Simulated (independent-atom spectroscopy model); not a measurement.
Simulated: angle-resolved photoelectron peak ratio of a uniform film on a substrate, with effective attenuation lengths from TPP-2M inelastic mean free paths (nominal band gaps) corrected for elastic scattering by the single-scattering albedo, Dirac-Hartree-Slater cross sections, magic-angle geometry in the dipole approximation. Angles are from the surface normal. Film Si₃N₄ (3.11 g/cm³) on InP (4.81 g/cm³), photon energy 1486.7 eV, peaks N 1s (film) and In 3d5/2 (substrate).

Attenuation lengths: 2.28 nm for the film peak in the film, 2.20 nm for the substrate peak in the film and 1.98 nm in the substrate.

Q: The model is R = R∞·[1 − exp(−d/(L_f cos θ))]/exp(−d/(L_s cos θ)), with L_f and L_s the lengths of the film and substrate peaks in the film, and R∞ = 0.4245 the ratio of the two bulk signals. How thick is the film?

```tsv
emission angle (°)	film/substrate ratio
0	0.195
10	0.198
20	0.210
30	0.232
40	0.271
45	0.301
50	0.341
55	0.398
```

A: d = 0.85 nm. At normal emission 1 − exp(−d/L_f) = 0.311 and exp(−d/L_s) = 0.680, which gives R ≈ 0.195.
